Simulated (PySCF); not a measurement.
## What different calculations give for H3ClGe (SMILES [Cl][GeH3])

```tsv
quantity	value	level	conditions
dipole moment	2.13 D	HF/def2-TZVPD, PySCF	[1]
dipole moment	1.98 D	PBE0/def2-TZVPD, PySCF	[1]
highest occupied level	-12.07 eV	HF/def2-TZVPD, PySCF	[1]
highest occupied level	-8.81 eV	PBE0/def2-TZVPD, PySCF	[1]
mean static polarisability	43.6 bohr³	HF/def2-TZVPD, PySCF	[1]
mean static polarisability	46.6 bohr³	PBE0/def2-TZVPD, PySCF	[1]
orbital gap	13.98 eV	HF/def2-TZVPD, PySCF	[1]
orbital gap	8.24 eV	PBE0/def2-TZVPD, PySCF	[1]
```

[1] gas phase, geometry PBE0-D3(BJ)/def2-TZVP.

Read each number with its level of theory.
